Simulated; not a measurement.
According to PBE in a plane-wave PAW code, MgO in the tetragonal phase (P4_2/mnm; Mg on 4g, O on 4f) relaxes to a = 5.565 Å, c = 3.293 Å. Its formation energy from the elements is -2.58 eV/atom, with no fitted shifts.

The Kohn–Sham gap is 3.38 eV (smallest direct gap 3.39 eV). The valence maximum lies on the M–Γ line, 84 % of the way from M and the conduction minimum at Γ. Electrons at the band edge weigh 0.35 mₑ (isotropic).

An equation-of-state fit gives a bulk modulus of 1030 kbar.

The start of the workflow was typed in or built on a structure type; neither database checked (COD, Materials Project) lists it. It is not the phase usual at ambient conditions (space group No. 225). The PBE relaxation kept the symmetry of its start; its stability against distortions is not shown here. The references are the lowest solids computed at this level, not always the standard phases (solids in place of the gases).

Potentials: the later of the program's two PAW sets.
